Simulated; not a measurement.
CdSe3S: balancing the decomposition

The calculation used DFT PBE, scalar-relativistic, plane waves, PAW. Settings: cutoff 420 eV, Γ-centred meshes spaced at most about 0.3 Å⁻¹, and about 0.25 Å⁻¹ or finer for metals (2π included), Gaussian smearing. No spin polarisation.

Energies over the elements count from the elements' standard structures at the same level, with no fitted energy shifts.

These are static total energies at zero pressure. No dispersion correction is applied, so the spacing and binding between layers, chains or molecules are poorly described (CdSe3S P4mm). The reference forms of S and Se are held partly by dispersion forces, which this level lacks.

A trial structure of CdSe3S (reached from: NdBPt3 type (P4mm); relaxed: space group P4mm (No. 99), a = 4.227 Å, c = 8.564 Å) has a formation energy of 0.315 eV/atom. At its composition the lowest mixture among the elements and 6 reference phases computed alike (others may be missing) consists of these:

```
       phase   source  ΔE_f (eV/atom)
  Se (solid)  element           0.000
CdS (P6_3mc)      COD          -0.660
```

Question: Write the balanced decomposition and find its energy per atom, per formula unit and per mole of formula units.

Answer: Balancing Cd, Se and S gives CdSe3S → 3 Se + CdS. The left side holds 5 atoms, and the products take 3/5 (Se) and 2/5 (CdS) of them. The mixture therefore lies at 3/5 × (0.000) + 2/5 × (-0.660) = -0.264 eV/atom. The reaction energy is -0.264 − (0.315) = -0.579 eV/atom. Times 5 atoms that is -2.895 eV per CdSe3S, and times 96.485 it is -279 kJ per mole of CdSe3S. Decomposition is downhill, so the trial structure is unstable against this mixture.
